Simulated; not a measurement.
With PBE in a plane-wave PAW code, GeBCN in the trigonal phase (R3m; B on 3a, N on 3a, Ge on 3a, C on 3a) relaxes to a = 2.942 Å, c = 14.464 Å. B has 4 nearest neighbours from 1.65 Å (tetrahedral); Ge has 4 nearest neighbours from 1.90 Å (tetrahedral); C has 4 nearest neighbours from 1.75 Å (tetrahedral). Against the elements it lies at 0.16 eV/atom, with no fitted shifts.

It is gapped at this level: 0.51 eV (indirect). The valence maximum lies at Γ and the conduction minimum at F (3 equivalent valleys). Gap from PBE with spin–orbit coupling: 0.50 eV. The electron mass is 0.26, 0.34, 0.47 mₑ (principal values).

An equation-of-state fit gives a bulk modulus of 229 GPa.

The start of the workflow was typed in or built on a structure type; neither database checked (COD, Materials Project) lists it. Its standing as an ambient phase is unchecked. The cell was relaxed with PBE under the symmetry of its start; its stability against distortions is not shown here. Its formation energy is positive at this level, so the cell may be metastable or incomplete. The references are the lowest solids computed at this level, not always the standard phases (solids in place of the gases). Spin–orbit coupling is left out wherever it is not named.

Potentials: the earlier of the program's two PAW sets.
